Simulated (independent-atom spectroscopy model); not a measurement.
Simulated without chemical shifts from Dirac-Slater cross sections, dipole angular factors and TPP-2M paths; analyser transmission is flat. The TPP-2M gap parameter is set to 0, which shortens the paths if the solid is an insulator. Listed are full shells bound by more than 14 eV, with kinetic energy above 150 eV and area above 1 % of the strongest (a doublet is listed only if both partners pass the cuts on binding and kinetic energy, and then whole if its stronger partner passes 1 %); Auger lines and the 2s levels of N, O and F are left out, and shallow levels are bands in real solids. Conditions: photon energy 1486.7 eV, 60° between source and analyser; density 12.635 g/cm³.

**Question.** Every element of the compound shows at least one peak. Which elements are present, and in what ratio?

```
binding energy (eV)  relative intensity
               64.5                11.6
               66.2                 3.6
               68.0                 1.9
               83.1                 4.8
               99.9                99.2
              104.0                77.8
              110.8                 2.2
              127.0                 4.9
              358.8               100.0
              378.2                67.0
              576.6                43.3
              680.2                14.0
              802.2                11.7
              852.7                19.4
              870.0                 9.8
             1008.6                 6.1
```

In this model the signal per atom, relative to the largest, is 1.00 for the peak at 358.8, 0.777 for the peak at 852.7.

**Answer.** NiHg₄. Assignments: 64.5 Hg 5p3/2, 66.2 Ni 3p3/2, 68.0 Ni 3p1/2, 83.1 Hg 5p1/2, 99.9 Hg 4f7/2, 104.0 Hg 4f5/2, 110.8 Ni 3s, 127.0 Hg 5s, 358.8 Hg 4d5/2, 378.2 Hg 4d3/2, 576.6 Hg 4p3/2, 680.2 Hg 4p1/2, 802.2 Hg 4s, 852.7 Ni 2p3/2, 870.0 Ni 2p1/2, 1008.6 Ni 2s. Intensity over signal per atom gives Hg 100.0/1.00 ≈ 100, Ni 19.4/0.777 ≈ 25, in the ratio 4 : 1.
